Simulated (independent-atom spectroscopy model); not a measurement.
# Ho₂Fe₉Si₃: ion backscattering

Material: Ho₂Fe₉Si₃, density 7.985 g/cm³ (from a DFT-relaxed cell). Simulated ion backscattering from a thin film (Rutherford cross sections with L'Ecuyer screening, mean atomic weights, no energy loss or resonances); ideal resolution, and atoms about as light as the ion give no peak.

Conditions: 2 MeV ⁴He ions, scattering angle 170°.

```csv
energy (keV),assignment,relative intensity,kinematic factor,cross section (b/sr)
1131,Si,6.4,0.5657,0.247
1504,Fe,67.8,0.7520,0.877
1816,Ho,100.0,0.9081,5.82
```

Question: How do the shares of the listed intensity compare with the atomic fractions?

Answer: Ho: 57.4 % of the intensity, 14.3 % of the atoms; Fe: 38.9 % of the intensity, 64.3 % of the atoms; Si: 3.7 % of the intensity, 21.4 % of the atoms. The Rutherford cross section grows roughly as Z².
